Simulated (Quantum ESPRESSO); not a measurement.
N$_{2}$, space group R-3c (No. 167):

```
N
1.0
    4.93087     2.84684     4.40249
   -4.93087     2.84684     4.40249
    0.00000    -5.69368     4.40249
N
16
Cartesian
  2.54551  -2.39328   5.81939
 -2.54551   2.39328   7.38808
  0.79989   3.40112   5.81939
 -0.79989  -3.40112   7.38808
 -3.34540  -1.00784   5.81939
  3.34540   1.00784   7.38808
  1.58547  -1.83900   9.58933
 -1.58547   1.83900   3.61814
 -2.38536  -0.45356   9.58933
  2.38536   0.45356   3.61814
  0.79989   2.29256   9.58933
 -0.79989  -2.29256   3.61814
  0.00000   0.00000  12.65457
  0.00000   0.00000   0.55290
  0.00000   0.00000   7.15664
  0.00000   0.00000   6.05083
```
The cell comes from the Materials Project (a computed structure). It is N2 in R-3c; whether this form has been observed was not checked. Stability against distortions was not tested. Forces on the atoms reach 0.56 eV/Å at this level.

| site | Wyckoff letter | site symmetry |
|---|---|---|
| N1 | f | 1 |
| N2 | c | 3 |

Cores are frozen. Against all-electron runs on small test molecules, this scheme's |Vzz| missed by under 1 % on N.

Where does symmetry force the field gradient to vanish or to be axial, and what does the PAW reconstruction of the field gradient on a scalar-relativistic PBE ground state (a modified build of Quantum ESPRESSO, JTH datasets) give?


| site | by symmetry | Vzz (a.u.) | η_Q |
|---|---|---|---|
| N1 | η is free | -1.195 | 0.00 |
| N2 | axial, η = 0 (an axis of order 3 or more) | -1.193 | 0.00 |
